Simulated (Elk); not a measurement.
**Density of states of CaPb**

Space group P4/mmm (No. 123). a = 3.567 Å, b = 3.567 Å, c = 4.628 Å, α = 90.00°, β = 90.00°, γ = 90.00°
| atom | site | symmetry | x | y | z |
| --- | --- | --- | --- | --- | --- |
| Ca | 1a | 4/mmm | 0.0000 | 0.0000 | 0.0000 |
| Pb | 1d | 4/mmm | 0.5000 | 0.5000 | 0.5000 |

The runs use the primitive cell with vectors (3.567, 0.000, 0.000), (0.000, 3.567, 0.000), (0.000, 0.000, 4.628) Å, to which the k mesh refers.

Structure from Materials Project entry mp-20034 (possibly hypothetical), not relaxed further.

Spin–orbit coupling is left out, though it moves levels of the heavy atoms by tenths of an eV or more.

The calculation used DFT, PBE, all-electron APW+lo, Dirac cores, scalar-relativistic bands (Elk 11.2.3 with local patches).

The runs use a Γ-centred 9×9×7 k mesh, Fermi–Dirac smearing of 0.0544 eV, R·Kmax = 8 on the mean sphere radius, lmax = 10, no spin polarisation; local orbitals for empty d or f shells were added to the species files; no run of a second program bears this one out, and levels, gaps and moments can depend on Elk's basis and start.

Q: Which of the resolved shells contributes most within 0.3 eV of the Fermi level?

A: Pb p, with 27 % of all states there; Ca d follows with 13 %.

Q: Tabulate the density of states.

A: States per eV and cell, averaged over 0.4 eV, from -9.8 to 5.9 eV, with energies (bin centres) from the Fermi level; empty bins are left out. The partial columns, the largest 3 alone, are parts inside the muffin-tin spheres by angular momentum, or the part between the spheres (interstitial), summed over atoms of an element.
| E (eV) | total | interstitial | Ca d | Pb p |
| --- | --- | --- | --- | --- |
| -9.7 | 0.20 | 0.07 | 0.00 | 0.00 |
| -9.3 | 0.54 | 0.19 | 0.00 | 0.00 |
| -8.9 | 0.72 | 0.24 | 0.00 | 0.01 |
| -8.5 | 0.88 | 0.27 | 0.00 | 0.01 |
| -8.1 | 1.10 | 0.32 | 0.01 | 0.01 |
| -7.7 | 0.80 | 0.22 | 0.01 | 0.01 |
| -7.4 | 0.50 | 0.13 | 0.00 | 0.01 |
| -7.0 | 0.32 | 0.07 | 0.00 | 0.00 |
| -6.6 | 0.11 | 0.02 | 0.00 | 0.00 |
| -6.2 | 0.01 | 0.00 | 0.00 | 0.00 |
| -3.9 | 0.06 | 0.04 | 0.00 | 0.01 |
| -3.5 | 0.27 | 0.18 | 0.00 | 0.07 |
| -3.1 | 0.55 | 0.35 | 0.01 | 0.15 |
| -2.7 | 0.98 | 0.61 | 0.02 | 0.27 |
| -2.3 | 1.23 | 0.75 | 0.04 | 0.35 |
| -2.0 | 1.39 | 0.82 | 0.07 | 0.41 |
| -1.6 | 1.56 | 0.91 | 0.09 | 0.46 |
| -1.2 | 1.31 | 0.74 | 0.10 | 0.39 |
| -0.8 | 1.30 | 0.71 | 0.13 | 0.39 |
| -0.4 | 1.11 | 0.59 | 0.13 | 0.33 |
| 0.0 | 0.76 | 0.40 | 0.09 | 0.21 |
| 0.4 | 0.84 | 0.43 | 0.12 | 0.21 |
| 0.7 | 1.18 | 0.62 | 0.24 | 0.22 |
| 1.1 | 1.63 | 0.85 | 0.49 | 0.18 |
| 1.5 | 1.45 | 0.74 | 0.51 | 0.11 |
| 1.9 | 1.89 | 0.94 | 0.60 | 0.19 |
| 2.3 | 2.64 | 1.23 | 0.93 | 0.26 |
| 2.7 | 2.84 | 1.22 | 1.22 | 0.20 |
| 3.1 | 3.61 | 1.50 | 1.70 | 0.15 |
| 3.4 | 2.80 | 1.03 | 1.52 | 0.05 |
| 3.8 | 2.57 | 0.76 | 1.62 | 0.04 |
| 4.2 | 2.49 | 0.69 | 1.56 | 0.10 |
| 4.6 | 1.74 | 0.47 | 1.04 | 0.14 |
| 5.0 | 1.73 | 0.46 | 0.96 | 0.23 |
| 5.4 | 2.23 | 0.61 | 1.11 | 0.38 |
| 5.8 | 2.56 | 0.82 | 1.10 | 0.42 |

The Elk run behind this (2 atoms in its input) took 1.9 min of wall time on one thread of Arm Neoverse N1. Command: `OMP_NUM_THREADS=1 elk`. The host was shared with other jobs.
